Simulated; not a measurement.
**RaPd, relaxed from a CuAu-type start to space group Pm-3m (read at 0.02 Å)**

Method: PBEsol, scalar-relativistic; no spin polarisation; PAW, 600 eV, 8×8×8 k-mesh, Gaussian smearing of 0.05 eV. The datasets are the program's generated set soft_2.

```cif
data_structure
_symmetry_space_group_name_H-M 'P 1'
_symmetry_Int_Tables_number 1
_cell_length_a 4.0151
_cell_length_b 4.0151
_cell_length_c 4.0142
_cell_angle_alpha 90.000
_cell_angle_beta 90.000
_cell_angle_gamma 90.000
_cell_volume 64.71
loop_
_atom_site_label
_atom_site_type_symbol
_atom_site_fract_x
_atom_site_fract_y
_atom_site_fract_z
_atom_site_occupancy
Ra1 Ra 0.00000 0.00000 0.00000 1
Pd1 Pd 0.50000 0.50000 0.50000 1
```

The cell came from substitution into a structure type; no database entry of this phase was matched, which doesn't show that none exists.

At this volume the pressure is -3.2 GPa, so the search was stopped short, and this level's equilibrium lies at a smaller volume.

Path: Γ–X–M–Γ–R–X | R–M, with Γ = (0.000, 0.000, 0.000), X = (0.000, 0.500, 0.000), M = (0.500, 0.500, 0.000), R = (0.500, 0.500, 0.500) in reciprocal vectors of the calculation's cell.

Q: Is it a metal or an insulator, and if it has a gap, where are the band edges on this path?

A: A semimetal or zero-gap crystal: the filled and empty bands only touch or barely overlap.

Levels between -3 and 5 eV from the Fermi level at the path's named points:
```tsv
point	below E_F (eV)	above E_F (eV)
Γ	-2.31 -2.31 -1.46 -1.46 -1.46	2.48 2.48
X	-1.99 -1.49 -1.43 -1.43 -1.41 -0.90	0.30 2.00 3.40 3.40
M	-2.55 -2.21 -1.80 -1.80 -1.08 -0.38	2.92 3.07 3.07
R	-1.41 -1.41 -1.41 -1.07 -1.07	0.09 0.09 0.09 1.72
```

Scalar-relativistic only: spin–orbit splittings of the heavy atoms' levels are missing.

The PBEsol single point behind this (2 atoms in its input) took 29 s (wall time) on 4 threads (processor not recorded). Launch command: `dft run input.yaml --threads 4 --pin off --max-ram 4096MiB --backend cpu --events-out ev --progress --plain --runs-dir out`. The program was a development build.
